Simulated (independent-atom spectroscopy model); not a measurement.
**Cr₄InCuSe₈: X-ray fluorescence**

Material: Cr₄InCuSe₈, density 5.616 g/cm³ (from a DFT-relaxed cell). Simulated primary fluorescence of a thick homogeneous sample (Sherman equation, xraylib cascade cross sections); no secondary enhancement or detector response. Only a fixed set of main lines is modelled (Kα, Kβ; from Sc Lℓ, Lη, Lα, Lβ1-4,6,15, Lγ1-3; from Gd Mα and Mβ, which are rough), and Siegbahn partners within 80 eV are merged at their weighted mean. Lines under 1 keV or 0.3 % are left out.

Conditions: 8.048 keV photons, incidence 45°, take-off 45° from the surface.

| energy (keV) | assignment | relative intensity | depth (μm) |
| --- | --- | --- | --- |
| 1.379 | Se Lα1,2 | 0.64 | 0.56 |
| 1.419 | Se Lβ1 | 0.32 | 0.60 |
| 3.286 | In Lα1,2 | 2.9 | 1.5 |
| 3.487 | In Lβ1 | 1.5 | 1.7 |
| 3.559 | In Lβ3,4 | 0.45 | 1.8 |
| 3.714 | In Lβ2,15 | 0.42 | 2.0 |
| 5.412 | Cr Kα1,2 | 100.0 | 3.3 |
| 5.947 | Cr Kβ1,3 | 15.1 | 3.9 |

The depth is the 1/e sampling depth of each line in this geometry.

No peak is listed for Cu: its lines are not excited, lie outside the range or fall under the cut.
